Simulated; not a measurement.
The cell whose phonons are given is a generated cell of Ge: the first start was made by placing the elements on the sites of a structure type, and the end was not matched to a known phase here, so it may be hypothetical. Known forms of Ge include space group No. 227.

Phonons of a relaxed structure of Ge by density-functional perturbation theory (low response-accuracy setting, no LO–TO term) at Γ and zone-boundary points with q components 0 or ½ of the primitive reciprocal vectors. Method: PBEsol (plane waves to 420 eV, PAW, scalar-relativistic). Γ-centred k-mesh 18×18×18, Fermi–Dirac smearing 0.05 eV. The values are rounded to 5 cm⁻¹; in metals and narrow-gap cells they move by 10 % and more with mesh and smearing.

```
Ge
1.0
    2.66812     0.00000     0.00000
    0.00000     2.66812     0.00000
    0.00000     0.00000     2.66812
Ge
1
Direct
  0.50000   0.50000   0.50000
```

Space group Pm-3m (No. 221), AFLOW prototype A_cP1_221_a (A_h).

| q | wavenumbers (cm⁻¹; i marks imaginary) |
|---|---|
| Γ | 0 (×3) |
| X (½, 0, 0) | 10i (×2), 170 |
| M (½, ½, 0) | 55, 165 (×2) |
| R (½, ½, ½) | 155 (×3) |

Problem. What do these wavenumbers say about the structure?

Solution. The softest mode is slightly imaginary, 12i cm⁻¹, within the 15i cm⁻¹ that we allow for numerical noise: the structure is at the edge of an instability, and these data cannot settle on which side. Other wavevectors were not sampled.

No spin polarisation in the result.
